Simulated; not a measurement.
## ZrAg: computed property card

ZrAg:
```yaml
crystal:
  lattice:
    - [1.43784, -5.70193, 0.00000]
    - [1.43784, 5.70193, 0.00000]
    - [0.00000, 0.00000, 4.69617]
  atoms:
    - { symbol: Zr, position: [0.66321, 0.33679, 0.25000] }
    - { symbol: Ag, position: [0.93005, 0.06995, 0.25000] }
    - { symbol: Zr, position: [0.33679, 0.66321, 0.75000] }
    - { symbol: Ag, position: [0.06995, 0.93005, 0.75000] }
```

Space group Cmcm (No. 63); conventional cell a = 2.8757 Å, b = 11.4039 Å, c = 4.6962 Å, α = β = γ = 90.00°.

Method: PBEsol in a plane-wave PAW code. The cell and atoms are relaxed at this level. Other levels are named where they apply.

### Cell and energy

Volume per atom: 19.25 Å³
Density: 8.59 g/cm³
Formation energy from the elements (no fitted shifts): -0.042 eV/atom

### Electronic structure

- Electronic character = metallic (no gap)
- Density of states at the Fermi level = 1.1 states/eV per atom (mean over ±0.08 eV)

### Mechanics

* **Bulk modulus (Birch–Murnaghan fit)**: 116 GPa
* **Pressure derivative B′**: 4.4

The start of the workflow was typed in or built on a structure type; neither database checked (COD, Materials Project) lists it. COD files the formula under space group No. 129, so this cell is another polymorph or a model. Its standing as an ambient phase is unchecked. The cell was relaxed with PBEsol under the symmetry of its start; its stability against distortions is not shown here. No spin polarisation was allowed. Axis ratios of metals converge slowly with the k-mesh, so a and c are less sure than the volume. The references are the lowest solids computed at this level, not always the standard phases. Spin–orbit coupling is left out wherever it is not named.

Potentials: the earlier of the program's two PAW sets. The files were generated under PBE; for other functionals the program regenerates the frozen cores, and for LDA and PBEsol the local potential too.
